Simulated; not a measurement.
LaN (zinc blende, F-43m) at seven volumes, PBEsol (plane waves, PAW), scaled uniformly. One row is withheld.

```tsv
V (Å³/atom)	P (GPa)
19.410	10.24
20.050	?
20.690	2.96
21.330	0.00
21.970	-2.57
22.610	-4.82
23.250	-6.77
```

Problem. Fit the shown pressures and predict the withheld one.

Solution. P = (3/2)B₀(x^(7/2) − x^(5/2))[1 + (3/4)(B′ − 4)(x − 1)] with x = (V₀/V)^(2/3). Least squares on the six rows gives V₀ = 21.331 Å³/atom, B₀ = 91.8 GPa, B′ = 3.57. At V = 20.050, x = 1.0422 and P = 6.35 GPa. The run itself gave 6.35 GPa.

The start of the workflow was typed in or built on a structure type; neither database checked (COD, Materials Project) lists it. COD files the formula under space group No. 225, so this cell is another polymorph or a model. Whether it is the stable phase at ambient conditions was not checked. Symmetry was held in the PBEsol relaxation; phonons on a q-mesh show no instability. Scalar-relativistic: spin–orbit coupling is off unless named, which matters more the heavier the elements.

Potentials: the earlier of the program's two PAW sets. The files were generated under PBE; for other functionals the program regenerates the frozen cores, and for LDA and PBEsol the local potential too.
